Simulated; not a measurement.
**Memo: Which insulator for the gate stack?**

A gate insulator needs a high permittivity, so that it can be thick, and a wide gap, so that electrons tunnel poorly. The reference row is α-quartz SiO2. Target: an equivalent oxide thickness (EOT) of 0.6 nm, defined with 3.9 for SiO2. Assumed for all rows: a barrier of 0.3 times the gap and a tunnelling mass of 0.5 mₑ.

Where the numbers come from: gap: HSE06, on its own or a semilocal cell; ε₀, ε∞: LDA, linear response, mean over directions (which differ by under 30 %). Cells of the HSE06 gaps: its own cell for LiTaO3, α-quartz SiO2; the r²SCAN cell for TiO2 (C2/m, mS24), Si3N4 (I-43d, cI28).

No claim is made that these are known or stable phases: TiO2 (C2/m, mS24); Si3N4 (I-43d, cI28). Over 15 meV/atom above the lowest phase of their formula at hand: Si3N4 (I-43d, cI28) (100 meV/atom, r²SCAN). Spin–orbit coupling is left out unless named; no shift is given for LiTaO3.

The figures follow from the printed values by these rules: thickness t = EOT × ε₀/3.9; decay constant k = 5.123 nm⁻¹ × √(m φ/eV); attenuation 2kt/ln 10 = 0.8686 k t decades.

LiTaO3 (R3c) has gap 5.40 eV, ε₀ 38.6, ε∞ 5.15. That gives t = 0.6 × 38.6/3.9 = 5.938 nm; k = 5.123 × √(0.5 × 0.3 × 5.40) = 4.611 1/nm; attenuation: 0.8686 × 4.611 × 5.938 = 23.8 decades.

α-quartz SiO2, the reference, has gap 7.69 eV, ε₀ 4.75, ε∞ 2.54. That gives t = 0.6 × 4.75/3.9 = 0.7308 nm; k = 5.123 × √(0.5 × 0.3 × 7.69) = 5.502 1/nm; attenuation: 0.8686 × 5.502 × 0.7308 = 3.49 decades.

TiO2 (C2/m, mS24) has gap 4.38 eV, ε₀ 29.4, ε∞ 6.09. By the same steps, thickness 4.523 nm, decay constant 4.152 1/nm, attenuation 16.3 decades.

Si3N4 (I-43d, cI28) has gap 5.51 eV, ε₀ 9.42, ε∞ 4.67. By the same steps, thickness 1.449 nm, decay constant 4.657 1/nm, attenuation 5.86 decades.

By attenuation (highest first): LiTaO3 (23.8 ± 3.1), TiO2 (C2/m, mS24) (16.3 ± 2.1), Si3N4 (I-43d, cI28) (5.86 ± 0.76), α-quartz SiO2 (3.49 ± 0.45). The ± follows from allowances picked for this note (gap 10 %, ε₀ 12 %), carried to first order and added in quadrature; ≈ joins neighbours closer than their two ± added in quadrature. 3 of the 3 others clearly beat the reference on this figure.

Decision: LiTaO3 comes first by attenuation. This holds for the figure and assumptions above, and the caveats below decide whether it survives in a device.

Real barriers are band offsets to the channel, which are not computed here, and gate films are mostly amorphous or polycrystalline. Soft polar modes that raise ε₀ also scatter channel carriers. HSE06 gaps come from coarse meshes and special points. Where several phases of a formula are at hand, those over 0.1 eV/atom above the lowest were not drawn (by r²SCAN where it compared them, else by the largest value; a layered or molecular lowest phase counts only with a dispersion term); other phases could lie lower still. Crystals of Pb, Bi, Tl or Hg, those whose gap spin–orbit coupling moves by over 0.3 eV, and those of Te, I or Sb with no such test at hand were not drawn. The rows are a sample and no shortlist: familiar crystals first, some related and some not, whatever their agreement with measurement; tables with many equal figures were not kept. Limits of the draw: gap over 3.5 eV, ε₀ under 150; for ε, a gap over 0.5 eV at its level, values under 300, no layered crystals; no unfamiliar magnets, and cubic perovskites only if shown or known to be stable. As a rule kept out of such tables: 4f compounds, open-shell compounds run without a Hubbard term, cells found unstable in the tests at hand, cells close to a higher symmetry, and runs set to a pressure or over 12 % in volume from the crystal's fullest run.
